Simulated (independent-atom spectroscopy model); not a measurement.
X-ray reflectivity of In / SiO₂

Model calculation of the specular X-ray reflectivity by Parratt recursion with Névot-Croce roughness and Henke factors; no beam divergence or background; θ is the grazing angle of incidence, not 2θ. Photon energy 8047.8 eV; layers from the top.

```tsv
layer	density (g/cm³)	thickness (nm)	roughness of its top (nm)
In	6.75	1.97	0.66
SiO₂	2.2	substrate	0.66
```

```csv
θ (°),log₁₀ R
0.1,-0.03
0.15,-0.05
0.2,-0.09
0.25,-0.76
0.3,-1.10
0.35,-1.32
0.4,-1.50
0.45,-1.66
0.5,-1.80
0.55,-1.92
0.6,-2.04
0.65,-2.16
0.7,-2.28
0.75,-2.39
0.8,-2.50
0.85,-2.61
0.9,-2.72
0.95,-2.83
1,-2.94
1.05,-3.06
1.1,-3.17
1.15,-3.29
1.2,-3.41
1.25,-3.54
1.3,-3.67
1.35,-3.80
1.4,-3.93
1.45,-4.07
1.5,-4.21
1.55,-4.36
1.6,-4.51
1.65,-4.67
1.7,-4.84
1.75,-5.01
1.8,-5.19
1.85,-5.38
1.9,-5.57
1.95,-5.78
2,-6.00
2.05,-6.23
2.1,-6.48
2.15,-6.73
2.2,-6.97
2.25,-7.17
2.3,-7.32
2.35,-7.39
2.4,-7.41
2.45,-7.42
2.5,-7.43
2.55,-7.44
```

The reflectivity stays below one half from 0.25° on. Away from its ends the grid shows no minima deeper than 0.02 in log₁₀ R, and log₁₀ R is -7.4 at 2.55°.
